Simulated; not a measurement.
A starting guess for PW:

```
CELL_PARAMETERS angstrom
      3.00837     0.00000     0.00000
      0.00000     3.00837     0.00000
      0.00000     0.00000     3.00837
ATOMIC_POSITIONS crystal
  W  0.00000 0.00000 0.00000
  P  0.50000 0.50000 0.50000
```

**Question.** What pressure does DFT-PBEsol with PAW potentials find here?

**Answer.** -5.8 GPa.

**Question.** Cell and atoms are relaxed under the start's symmetry. What changes?

**Answer.** The volume shrinks by 2.2 % and the energy changes by -5 meV/atom; space group Pm-3m. Structure at the end of this first relaxation, on a coarse k-mesh:
```
CELL_PARAMETERS angstrom
      2.98638     0.00000     0.00000
      0.00000     2.98638     0.00000
      0.00000     0.00000     2.98638
ATOMIC_POSITIONS crystal
  W  0.00000 0.00000 0.00000
  P  0.50000 0.50000 0.50000
```

A made-up cell: these elements were put on the sites of a structure type; neither database checked (COD, Materials Project) lists it. COD files the formula under space group No. 62. Its standing as an ambient phase is unchecked. The cell was relaxed with PBEsol under the symmetry of its start; its stability against distortions is not shown here. No spin polarisation was allowed. Spin–orbit coupling is left out wherever it is not named.

Potentials: the earlier of the program's two PAW sets. The files were generated under PBE; for other functionals the program regenerates the frozen cores, and for LDA and PBEsol the local potential too.
